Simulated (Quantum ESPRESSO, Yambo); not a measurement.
A free-standing MoSe2 monolayer (symmetry P-6m2, slab cell 16.3 Å high): one geometry, one set of PBE (stringent potentials; pw.x of Quantum ESPRESSO, ONCV potentials, scalar-relativistic) orbitals, self-energies from Yambo (6×6×1 Γ-centred k mesh, bands 20 to 122 and a 6 Ry block in the screening, 122 bands in G with the Bruneval-Gonze terminator, plasmon pole fitted at 27.2 eV, slab-truncated Coulomb interaction, stochastic integration of W near q = 0).

```json
[
 {"level": "PBE (Quantum ESPRESSO)", "gap K → K (eV)": "1.55"},
 {"level": "exchange only (Hartree-Fock self-energy on PBE orbitals)", "gap K → K (eV)": "(withheld)"},
 {"level": "G0W0@PBE, plasmon pole", "gap K → K (eV)": "2.25"}
]
```

Q: What belongs in the gaps?

A: 
- exchange only (Hartree-Fock self-energy on PBE orbitals), gap K → K (eV): 6.17

Bare exchange has no screening and gives the widest gap.

Convergence of the G0W0 settings was not tested.

Spin-orbit coupling is not included.

Geometry relaxed with PBE+D3(BJ); primitive cell a = b = 3.283 Å, c = 16.300 Å, α = β = 90.00°, γ = 120.00°.
